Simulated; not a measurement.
BeSe:
Space group P6₃/mmc (No. 194); a = b = 3.483 Å, c = 5.498 Å, α = β = 90.00°, γ = 120.00°

```
atom  site  symmetry       x       y       z
----  ----  --------  ------  ------  ------
Be      2a      -3m.  0.0000  0.0000  0.0000
Se      2c      -6m2  0.3333  0.6667  0.2500
```

Relaxed at zero pressure with PBEsol in a plane-wave PAW code.

Problem. The volume is lowered by 6 % and shape and atoms relax at that volume. What pressure results, and how do the axes share the change?

Solution. 6.6 GPa; a -2.1 %, b -2.1 %, c -2.0 %; the energy rises by 17 meV/atom.

Problem. The gap sampled on the k-mesh is 0.44 eV before. And after?

Solution. 0.38 eV.

Problem. Give the new structure.

Solution. 
Space group P6₃/mmc (No. 194); a = 3.411 Å, b = 3.411 Å, c = 5.388 Å, α = 90.00°, β = 90.00°, γ = 120.00°

| atom | site | symmetry | x | y | z |
|---|---|---|---|---|---|
| Be | 2a | -3m. | 0.0000 | 0.0000 | 0.0000 |
| Se | 2c | -6m2 | 0.3333 | 0.6667 | 0.2500 |

The phase is kept; no other phase was compared at this pressure.

Space group P6_3/mmc (NiAs type). This is a known high-pressure phase of the composition, computed here at zero pressure and temperature. Symmetry was held in the PBEsol relaxation; whether a distortion lowers the energy is not shown. Scalar-relativistic: spin–orbit coupling is off unless named, which matters more the heavier the elements.

Potentials: the later of the program's two PAW sets.
